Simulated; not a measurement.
ZrSiO$_{4}$ (zircon type, space group I4_1/amd)

```xyz
12
Lattice="-3.3387 3.3387 3.0117 3.3387 -3.3387 3.0117 3.3387 3.3387 -3.0117" Properties=species:S:1:pos:R:3 pbc="T T T"
O      3.3387     2.1117    -1.0863
O      3.3387     1.2271     2.5921
O      3.3387    -1.2271     2.5921
O      0.0000     1.2271     1.9255
O      1.2271     0.0000     4.0980
O      4.5658     0.0000     0.4196
O      2.1117     0.0000     0.4196
O      2.1117     3.3387     1.0863
Si     3.3387     3.3387     0.0000
Si     3.3387     0.0000     1.5059
Zr     0.0000     3.3387     1.5059
Zr     0.0000     0.0000     0.0000
```

The atoms are displaced by Q × the pattern below (from a DFPT mode at Γ, largest move 1; Q in Å), at fixed cell.

```tsv
atom	x	y	z
O1	-1.000	0.000	0.000
O2	-1.000	0.000	0.000
O3	1.000	0.000	0.000
O4	1.000	0.000	0.000
O5	0.000	-1.000	0.000
O6	0.000	1.000	0.000
O7	0.000	-1.000	0.000
O8	0.000	1.000	0.000
```

Atoms not listed stay in place.

The numbers are results of PBE (plane waves to 420 eV, PAW, scalar-relativistic), not measurements. k mesh 6×6×6 (Γ-centred), Fermi-Dirac smearing 0.05 eV. The energy includes the smearing's −TS. ZrSiO4 is run without spin polarisation. ZrSiO4 was relaxed with its symmetry unable to fall. ΔE is measured from the undisplaced structure.

```tsv
Q (Å)	ΔE (eV/cell)
-0.280	0.524
-0.187	0.192
-0.093	0.042
0.000	0.000
0.093	0.042
0.187	0.192
0.280	0.524
```

Q: Which DFPT wavenumber at Γ belongs to this mode?
A. 139 cm⁻¹
B. 880 cm⁻¹
C. 519 cm⁻¹
D. 193 cm⁻¹

A: A, 139 cm⁻¹. The curvature of the scan gives 139 cm⁻¹

(A displaced cell: forces are minus the slopes of the energy, force constants its curvatures, and phonons follow from these.)
